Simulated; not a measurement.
Si:
```xyz
8
Lattice="-3.3302 3.3302 3.3302 3.3302 -3.3302 3.3302 3.3302 3.3302 -3.3302" Properties=species:S:1:pos:R:3 pbc="T T T"
Si     0.6746     0.6746     0.6746
Si    -0.6746     2.6556     0.6746
Si     0.6746    -0.6746     2.6556
Si     2.6556     0.6746    -0.6746
Si     2.6556     2.6556     2.6556
Si     0.6746     4.0047    -0.6746
Si    -0.6746     0.6746     4.0047
Si     4.0047    -0.6746     0.6746
```

Relaxed with PBE. Special points in fractions of this cell's reciprocal vectors: Γ (0.000, 0.000, 0.000); H (0.500, -0.500, 0.500); N (0.000, 0.000, 0.500); P (0.250, 0.250, 0.250).

List the band energies nearest the Fermi level at these points for the unnamed program at the PBE level (PAW).

In eV from the Fermi level; about four levels below and three above (degenerate sets whole), none deeper than 8.9 eV; points with the same levels are listed once.

| k | below | above |
|---|---|---|
| Γ | -4.06 -4.06 -4.06 -1.48 -1.48 -0.90 | 1.64 1.64 1.64 |
| H | -2.60 -2.60 -2.60 -0.60 | 0.12 0.12 0.12 |
| N | -2.18 -2.18 -1.35 -1.35 | 0.38 0.38 1.98 1.98 |
| P | -3.10 -3.10 -3.10 -3.10 | 2.21 2.21 2.21 2.21 |

Space group Ia-3. The workflow started from an entry of the Crystallography Open Database (COD), which files this formula under 3 space groups. It is not the phase usual at ambient conditions (space group No. 227). Symmetry was held in the PBE relaxation; its stability against distortions is not shown here.

Potentials: the earlier of the program's two PAW sets.
